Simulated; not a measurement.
The relaxed structure here is a generated cell of ScPd: the first start was made by placing the elements on the sites of a structure type, and the end was not matched to a known phase here, so it may be hypothetical.

One stationary structure of ScPd. Space group Pbcm (No. 57), AFLOW prototype AB_oP8_57_d_d (as in TlF). Calculation: PBEsol (plane waves to 420 eV, PAW, scalar-relativistic).

Space group Pbcm (No. 57); a = 5.5551 Å, b = 5.2365 Å, c = 5.0374 Å, α = 90.00°, β = 90.00°, γ = 90.00°

```json
[
 {"atom": "Sc", "site": "4d", "symmetry": "..m", "x": "0.6847", "y": "0.0512", "z": "0.2500"},
 {"atom": "Pd", "site": "4d", "symmetry": "..m", "x": "0.1736", "y": "0.0612", "z": "0.2500"}
]
```

```json
{
  "volume_per_atom": "18.32 Å³",
  "band_gap": "zero (metallic)",
  "Density of states at the Fermi level": "about 0.79 states/eV/atom (0.05 eV Fermi–Dirac broadening, 9×9×9 k-mesh)",
  "shortest_distances": "Pd–Sc 2.68 Å; Pd–Pd 3.20 Å; Sc–Sc 3.27 Å",
  "k-mesh": "9×9×9"
}
```

Band energies at high-symmetry points (eV from the Fermi level; labels of this space group; no spin-orbit coupling), from −5 eV up to 1.4 eV:

```tsv
point	energies
Γ	-4.48 -4.42 -4.36 -4.33 -4.21 -4.18 -3.59 -3.49 -3.43 -3.42 -3.36 -3.22 -3.03 -2.95 -2.85 -2.84 -2.72 -2.66 -2.51 -2.47 -2.04 -1.68 -1.17 -1.14 -0.37 -0.02 0.86 0.92 0.92
X	-4.88 -4.31 -4.15 -4.00 -3.98 -3.92 -3.72 -3.49 -3.38 -3.28 -3.22 -3.21 -3.20 -2.91 -2.83 -2.83 -2.81 -2.79 -2.76 -2.49 -2.09 -1.63 -1.17 -0.59 -0.41 -0.36 0.39 0.42 1.02 1.30 1.37
S	-4.41 -4.41 -4.07 -4.07 -3.89 -3.89 -3.85 -3.85 -3.62 -3.62 -3.50 -3.50 -3.15 -3.15 -3.08 -3.08 -2.92 -2.92 -2.56 -2.56 -2.53 -2.53 -1.94 -1.94 -0.15 -0.15 0.29 0.29 0.47 0.47 1.20 1.20
Y	-4.25 -4.25 -4.08 -4.08 -3.96 -3.96 -3.74 -3.74 -3.67 -3.67 -3.24 -3.24 -3.10 -3.10 -2.92 -2.92 -2.74 -2.74 -2.47 -2.47 -1.22 -1.22 0.42 0.42 0.60 0.60 1.05 1.05
Z	-4.98 -4.98 -4.24 -4.24 -4.16 -4.16 -4.08 -4.08 -3.87 -3.87 -3.41 -3.41 -3.31 -3.31 -3.24 -3.24 -2.93 -2.93 -2.82 -2.82 -2.54 -2.54 -0.95 -0.95 0.50 0.50 0.65 0.65 1.20 1.20
U	-4.28 -4.28 -4.08 -4.08 -4.04 -4.04 -3.77 -3.77 -3.66 -3.66 -3.48 -3.48 -3.44 -3.44 -3.08 -3.08 -3.01 -3.01 -2.79 -2.79 -2.42 -2.42 -1.66 -1.66 -0.01 -0.01 0.13 0.13 0.62 0.62 1.29 1.29
R	-4.40 -4.40 -4.40 -4.40 -3.72 -3.72 -3.72 -3.72 -3.51 -3.51 -3.51 -3.51 -3.01 -3.01 -3.01 -3.01 -2.63 -2.63 -2.63 -2.63 -2.16 -2.16 -2.16 -2.16 -0.60 -0.60 -0.60 -0.60
T	-4.44 -4.44 -4.44 -4.44 -4.08 -4.08 -4.08 -4.08 -3.73 -3.73 -3.73 -3.73 -3.40 -3.40 -3.40 -3.40 -2.71 -2.71 -2.71 -2.71 -1.89 -1.89 -1.89 -1.89 0.73 0.73 0.73 0.73 1.12 1.12 1.12 1.12
```

No spin polarisation in the result.

The run could not lose the symmetry of its start, so the end can be a saddle point.
